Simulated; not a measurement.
The elements of this relaxed trial crystal are hidden behind letters.

```
lattice vectors (Å)
   5.9007    0.0000    0.0000
   0.0000    5.9007    0.0000
   0.0000    0.0000    5.9007
fractional positions
X 0.0000 0.5000 0.5000
X 0.0000 0.5000 0.0000
X 0.5000 0.0000 0.5000
X 0.0000 0.0000 0.5000
X 0.5000 0.0000 0.0000
X 0.5000 0.5000 0.0000
Z 0.2500 0.2500 0.2500
Z 0.2500 0.7500 0.7500
Z 0.7500 0.7500 0.2500
Z 0.7500 0.2500 0.7500
```

Theory: DFT PBE, scalar-relativistic, plane waves, PAW. Settings of the last relaxation (10-atom cell): 420 eV, 6×6×6 k points, Gaussian smearing of 0.10 eV, no spin polarisation.

* Space group: Pn-3m (No. 224)
* Conventional cell: a = 5.901 Å
* Volume per atom: 20.54 Å³
* Density: 9.83 g/cm³
* Formation energy: −0.26 eV/atom
* Gap on the 6×6×6 mesh of the 10-atom cell: 0 eV (a metal)

Energies are uncorrected and count from the elements' standard states at the same level.

Problem. X is a p-block element of period 4 and Z is a d-block element of period 6. Which elements are they?

Solution. X = Ge, Z = Pt, so the formula is Ge3Pt2. Density times volume gives a mean mass of 9.83 × 20.54/1.6605 = 121.6 u per atom, and this set has 121.6 u. Around Ge lie 4 Pt at 2.56 Å and 4 Ge at 2.95 Å; around Pt lie 6 Ge at 2.56 Å. Other sets within the hints have nearly the same mass, so mass alone doesn't settle it; this one was computed.

These runs have no spin–orbit coupling, which can matter for Pt. A structure relaxed within its symmetry needn't be a true minimum.

Wall times with 10 atoms in the input, where recorded: PBE single point, 11 s; PBE cell relaxation (2 runs), 47 to 66 s each. They ran on one thread of Intel Xeon Platinum 8259CL (Skylake/Cascade Lake). Launch command: `dft run input.yaml --threads 1 --pin off --max-ram 2560MiB --backend cpu --events-out ev --progress --plain --runs-dir out`. This isn't a like-for-like benchmark. The hosts were shared with other jobs. The program was a development build.
